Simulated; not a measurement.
Input:

ZrN (rock salt)

```xyz
4
Lattice="0.0000 4.5952 4.5952 2.2976 2.2976 4.5952 2.2976 2.2976 0.0000" Properties=species:S:1:pos:R:3 pbc="T T T"
N      0.0000     0.0000     0.0000
N      2.2976     4.5952     2.2976
Zr     2.2976     2.2976     2.2976
Zr     2.2976     4.5952     4.5952
```

The atoms are displaced by Q × the pattern below (from a DFPT mode at X = (0.5, 0.5, 0.0), largest move 1; Q in Å), at fixed cell. (q is in reciprocal vectors of the primitive cell; the cell shown is doubled to hold the pattern.)

```csv
atom,x,y,z
N1,0.000,0.000,0.383
N2,0.000,0.000,-0.383
Zr3,0.000,0.000,1.000
Zr4,0.000,0.000,-1.000
```

These are PBE (plane waves to 420 eV, PAW, scalar-relativistic) values and carry that method's errors. k mesh 17×17×17 (Γ-centred), Fermi-Dirac smearing 0.05 eV. The energy includes the smearing's −TS. With partly filled bands, energies and forces of such displacements shift with the k mesh and the smearing. The PAW data are the program's earlier set. ZrN is run without spin polarisation. ZrN was relaxed with its symmetry unable to fall. ΔE is measured from the undisplaced structure.

The scan covers Q from -0.280 to 0.280 Å in 13 points.

Task: Which space group does the distorted structure have?

Result: P4/nmm (No. 129), lowered from Fm-3m.

Task: What is the energy change at Q = 0.280 Å?

Result: 1527 meV/cell.

Task: What harmonic wavenumber does the curvature at Q = 0 give?

Result: 228 cm⁻¹.

(A displaced cell: forces are minus the slopes of the energy, force constants its curvatures, and phonons follow from these.)
